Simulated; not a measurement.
An ordered 4-atom cell of K2ICl on the rocksalt lattice (R-3m), relaxed with r2SCAN, was run in a plane-wave code under altered settings. All numbers are computed, without spin polarisation but where a row says otherwise.

```xyz
4
Lattice="2.3574 1.3611 7.7636 -2.3574 1.3611 7.7636 0.0000 -2.7221 7.7636" Properties=species:S:1:pos:R:3 pbc="T T T"
Cl    2.3574    1.3611    7.7636
I     0.0000    0.0000   11.6454
K     0.0000    0.0000    6.0543
K     0.0000    0.0000   17.2365
```

The base run's other keys:
```yaml
kpoints:
  mp_grid: { grid: [4, 4, 4] }
hamiltonian:
  xc: pbe
scf:
  occupations: { method: fixed }
  n_extra_bands: 5
```

It takes 6 iterations with 2923 plane waves at 420 eV and 13 k points, and leaves a mean stress of +0.59 GPa. The gap over this mesh is 3.807 eV. It ran on 4 threads of Arm Neoverse N1, on a shared host.

Outcomes, with energy and stress as changes against the base:
```
                                 setting            outcome  ΔF (meV/atom)  Δ mean stress (GPa)  gap on the mesh (eV)  iterations  wall time
                    scf.n_extra_bands: 1          converged            0.0                 0.00                 3.807           6      1.7 s
         kpoints.mp_grid.grid: [2, 2, 2]          converged            +35                +0.34                 3.767           6     0.97 s
               scf.occupations: cold 0.2          converged            0.0                 0.00                 3.807           6        2 s
       scf.occupations: fermi_dirac 0.05          converged            0.0                 0.00                 3.807           6        2 s
                   scf.n_extra_bands: 24          converged            0.0                 0.00                 3.807           6      2.5 s
             scf.occupations: cold 0.001          converged            0.0                 0.00                 3.807           6        2 s
                      basis.ecutwfc: 200  converged, warned          +2773                -0.55                 3.832           7     0.93 s
              scf.occupations: cold 0.05          converged            0.0                 0.00                 3.807           6        2 s
         kpoints.mp_grid.grid: [8, 8, 1]  converged, warned           +0.8                -0.01                 3.803           6      2.9 s
                      basis.ecutwfc: 300  converged, warned            +26                 0.00                 3.807           6      1.4 s
  scf.occupations: methfessel_paxton 0.2          converged            0.0                 0.00                 3.807           6        2 s
scf.occupations: methfessel_paxton 0.001          converged            0.0                 0.00                 3.807           6        2 s
                     scf.mixing.ndim: 30          converged            0.0                 0.00                 3.807           6        2 s
                  scf.mixing.beta: 0.005          converged            0.0                 0.00                 3.807          10      2.3 s
```
A dash marks a value that wasn't obtained or can't be compared. Stress is positive in compression. Its mean hides that meshes of lower symmetry stress the axes unequally. The base took 2 s.

- kpoints.mp_grid.grid: [2, 2, 2]. The free energy moves by +35 meV an atom, the mean stress by +0.34 GPa and the gap on the mesh by -0.040 eV (to 3.767). The mesh is too coarse.
- basis.ecutwfc: 200. 1007 plane waves in place of 2923. The free energy moves by +2773 meV an atom, the mean stress by -0.55 GPa and the gap on the mesh by +0.025 eV (to 3.832). The basis is too small: these are errors of the cutoff. Warned: cutoff below recommended.
- kpoints.mp_grid.grid: [8, 8, 1]. Energy, stress and gap stay within 1 meV an atom, 0.1 GPa and 0.005 eV of the base. The mesh breaks the crystal's symmetry, so the stress, and any force that symmetry no longer fixes, lose it too. Warned: symmetry narrowed by mesh.
- basis.ecutwfc: 300. 1779 plane waves in place of 2923. The free energy moves by +26 meV an atom, the mean stress by 0.00 GPa and the gap on the mesh by 0.000 eV (to 3.807). The basis is too small: these are errors of the cutoff. Warned: cutoff below recommended.

Within 1 meV an atom, 0.1 GPa and 0.005 eV of the base stay: scf.n_extra_bands: 1; scf.occupations: cold 0.2; scf.occupations: fermi_dirac 0.05; scf.n_extra_bands: 24; scf.occupations: cold 0.001; scf.occupations: cold 0.05; kpoints.mp_grid.grid: [8, 8, 1]; scf.occupations: methfessel_paxton 0.2; scf.occupations: methfessel_paxton 0.001; scf.mixing.ndim: 30; scf.mixing.beta: 0.005.

No spin-orbit coupling is included; it can move band edges with weight on the heavy atoms by tenths of an eV.
